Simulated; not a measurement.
Relaxed-ion elastic tensor of ZrO2 in space group P4_2/nmc (No. 137; Zr on 2a, O on 4d) in GPa (Voigt order), plane-wave PAW LDA; density 6.32 g/cm³, 10.79 Å³ per atom.

```
      1     2     3     4     5    6
-  ----  ----  ----  ----  ----  ---
1   399   237  75.9   0.0   0.0  0.0
2   237   399  75.9   0.0   0.0  0.0
3  75.9  75.9   353   0.0   0.0  0.0
4   0.0   0.0   0.0  46.5   0.0  0.0
5   0.0   0.0   0.0   0.0  46.5  0.0
6   0.0   0.0   0.0   0.0   0.0  182
```

Q: Is the crystal mechanically stable?

A: Yes: the smallest eigenvalue of C is 46.5 GPa.

Q: Work out the Voigt, Reuss and Hill averages.

A: K_V = 214, K_R = 205, K_H = 210; G_V = 106, G_R = 74.8, G_H = 90.3 GPa.

Q: Give Young's modulus, Poisson's ratio, Pugh's ratio and the universal anisotropy index.

A: E = 9KG/(3K + G) = 237 GPa; ν = 0.31; K/G = 2.32 (ductile by the Pugh limit of 1.75); A_U = 5G_V/G_R + K_V/K_R − 6 = 2.12.

Q: Estimate the sound speeds and the Debye temperature.

A: v_l = √((K + 4G/3)/ρ) = 7230 m/s, v_t = √(G/ρ) = 3780 m/s, mean 4230 m/s; Θ = (h/k)(3n/4πV)^(1/3) v_m = 570 K.

Q: Solve the Christoffel equation for the three sound speeds along x, y, z.

A: Eigenvalues of C_ijkl n_j n_l equal ρv². In km/s, slowest first: x 2.71, 5.37, 7.94; y 2.71, 5.37, 7.94; z 2.71, 2.71, 7.47.

Q: How much does each axis shrink under pressure?

A: Linear compressibilities β_i = Σ_j S_ij (j = 1 to 3): x 1.3, y 1.3, z 2.3 per TPa.

This is a known high-temperature phase of the composition, computed here at zero pressure and temperature. The cell was relaxed with LDA under the symmetry of its start; phonons on a q-mesh show no instability. The run is not spin-polarised.

Potentials: the earlier of the program's two PAW sets. The files were generated under PBE; for other functionals the program regenerates the frozen cores, and for LDA and PBEsol the local potential too.
